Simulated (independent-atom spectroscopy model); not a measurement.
# Simulated characterisation of K₂NaRhF₆

Density 3.614 g/cm³ (from a cell in the Crystallography Open Database); formula mass 318 g/mol; mass fractions K 24.6 %, Na 7.2 %, Rh 32.4 %, F 35.8 %.

**Ion backscattering.** Simulated ion backscattering from a thin film (Rutherford cross sections with L'Ecuyer screening, mean atomic weights, no energy loss or resonances); ideal resolution, and atoms about as light as the ion give no peak.

Conditions: 2.3 MeV ⁴He ions, scattering angle 170°.

```
energy (keV)  assignment  relative intensity  kinematic factor  cross section (b/sr)
         984           F                22.1            0.4278                0.0736
        1144          Na                 5.7            0.4974                 0.113
        1530           K                35.2            0.6651                 0.351
        1971          Rh               100.0            0.8569                  1.99
```

**Neutron scattering length density.** Calculated from tabulated bound coherent scattering lengths (real part) and cross sections, with absorption scaled as 1/v; nuclear scattering only. The compound holds a resonant absorber, so the scattering length and the 1/v rule are uncertain.

Wavelength 4 Å.

- Scattering length density: 3.48 × 10⁻⁶ Å⁻²
- Critical q: 0.0132 Å⁻¹
- Absorption coefficient: 2.28 cm⁻¹
- Incoherent coefficient: 0.0169 cm⁻¹
- N × coherent cross section (no crystal structure): 0.229 cm⁻¹
- 1/e length, absorption and incoherent: 4.36 mm
- X-ray scattering length density at Cu Kα (rₑNΣf₁, Henke): 28.8 × 10⁻⁶ Å⁻²
